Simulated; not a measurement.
GeO2 (rutile, space group No. 136) at seven volumes, the unnamed program at the r²SCAN level (PAW), shape and atoms relaxed at each. One row is withheld.

| V (Å³/atom) | P (GPa) | gap on the k-mesh (eV) |
|---|---|---|
| 8.468 | 29.77 | 3.86 |
| 8.747 | 17.97 | 3.37 |
| 9.027 | 8.12 | 2.91 |
| 9.306 | 0.00 | 2.51 |
| 9.585 | ? | ? |
| 9.864 | -11.78 | 1.88 |
| 10.143 | -15.68 | 1.66 |

Problem. Fit the shown pressures and predict the withheld one.

Solution. P = (3/2)B₀(x^(7/2) − x^(5/2))[1 + (3/4)(B′ − 4)(x − 1)] with x = (V₀/V)^(2/3). Least squares on the six rows gives V₀ = 9.309 Å³/atom, B₀ = 238 GPa, B′ = 5.94. At V = 9.585, x = 0.9807 and P = -6.38 GPa. The run itself gave -6.59 GPa.

Problem. Do the same for the gap.

Solution. A parabola in y = ln(V/V₀) gives E_g = 2.51 + (-12.1)y + (24)y² eV; at y = 0.0292 that is 2.18 eV. The run gave 2.17 eV.

Space group P4_2/mnm (rutile). The cell was relaxed with r²SCAN under the symmetry of its start; phonons on a q-mesh, run at the zero-pressure volume only, show no instability there. The other volumes were held in the rutile symmetry, though under strong compression GeO2 distorts to the CaCl2 type. Spin–orbit coupling is left out wherever it is not named.

Potentials: the later of the program's two PAW sets.
